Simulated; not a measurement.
Be: reading a single point

```xyz
15
Lattice="4.2375 -0.0069 0.0040 -1.9329 7.1656 0.0034 -0.7592 -0.1527 4.1440" Properties=species:S:1:pos:R:3 pbc="T T T"
Be    2.2680    2.5846    0.7526
Be   -0.7838    4.3452    3.2671
Be   -0.6262   -0.0885    4.1304
Be    3.2931    0.7697    1.9880
Be   -1.6116    6.2052    2.1289
Be    2.2456    2.8063    2.8184
Be   -0.7693    4.1402    1.2406
Be    0.0285    2.2234    0.1714
Be    1.5401    4.6267    4.0010
Be    1.3480    0.8117    3.4342
Be    0.1518    6.2130    0.5607
Be    1.3191    0.8001    1.4504
Be    0.2778    6.1014    2.8031
Be    0.1372    2.6166    2.3635
Be    1.3721    4.5222    1.7706
```

Single point with r2SCAN, no spin polarisation. Cutoff 500 eV, PAW datasets, 5×3×4 (shifted by 0.5, 0, 0 steps) k mesh, fermi-dirac filling (width 0.1 eV).

Which atom feels the largest force, and which way?

The largest is on Be9: 2.09 eV/Å, components (-1.48, 1.15, -0.93). It makes 159° with the line to a nearest neighbour, Be7 at 1.93 Å, pointing away from it.

Is there a gap?

It is a metal, with about 1.9 states/eV a cell as the mean within 0.25 eV of the Fermi level.

Is the cell too large or too small?

The pressure is -0.1 GPa (compression positive), so with the atoms held at these fractions the cell is close to zero pressure; the forces are large, so a full relaxation may end otherwise. The principal stresses -3.8, -0.1, 3.7 GPa differ, so its shape would change too.

Origin: a known structure type with other elements, at an estimated volume, so it need not be a known compound. Caveats: the k mesh is coarse if the cell is a metal; atoms or cell far from equilibrium.

Run time: the run behind this (15 atoms in its input) needed 24 s of wall time on one thread (processor not recorded). The command was `dft run input.yaml --threads 1 --pin off --max-ram 2560MiB --backend cpu --events-out ev --progress --plain --runs-dir out`. The program was a development build.
